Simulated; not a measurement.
The cell below belongs to a search over invented structures; it isn't taken from experiment.

Input and command of a plane-wave DFT calculation:

```yaml
crystal:
  lattice:
    - [5.0676234287, 0.0, 0.0]
    - [0.0, 5.0676234287, 0.0]
    - [0.0, 0.0, 9.9997372188]
  atoms:
    - { symbol: Tb, position: [0.0, 0.0, 0.6558234653] }
    - { symbol: Tb, position: [0.0, 0.0, 0.3441765347] }
    - { symbol: Th, position: [0.0, 0.0, 0.0] }
    - { symbol: P, position: [0.0, 0.5, 0.0] }
    - { symbol: P, position: [0.5, 0.0, 0.0] }
    - { symbol: P, position: [0.5, 0.5, 0.5] }
basis:
  ecutwfc: 690
kpoints:
  mp_grid: { grid: [8, 8, 4] }
hamiltonian:
  xc: pbe
  pseudopotentials:
    kind: paw
    paw: { Tb: "pseudopotentials/pbe/nc/lanthanide_3plus/Tb.nc.paw" }
scf:
  occupations: { method: gaussian, width: 0.1 }
output:
  forces: true
  stress: true
  eigenvalues: true
  write_density: true
  write_potential: true
  elf: true
  volumetric_format: npy
relax:
  adjacent_minimum: "off"
  f_tol: 0.01
  max_steps: 80
  cell: { stress_tol: 0.05 }
```

```bash
dft run input.yaml --threads 1 --pin off --max-ram 2560MiB --backend cpu --events-out ev --progress --plain --runs-dir out
```

Processor: Arm Neoverse V1, 1 thread, on a host shared with other jobs.

Q: How long does it run, and how much memory does it take?

A: About 6.3 min, peak memory 0.96 GiB. It solves 31 bands at 45 k points (after reduction by symmetry) with about 10157 plane waves (on the last cell), in 45 SCF iterations over 5 ionic steps.

With its 4f electrons in the core of a norm-conserving potential, the lanthanide is trivalent by construction, without f bands, f moments or other valences.
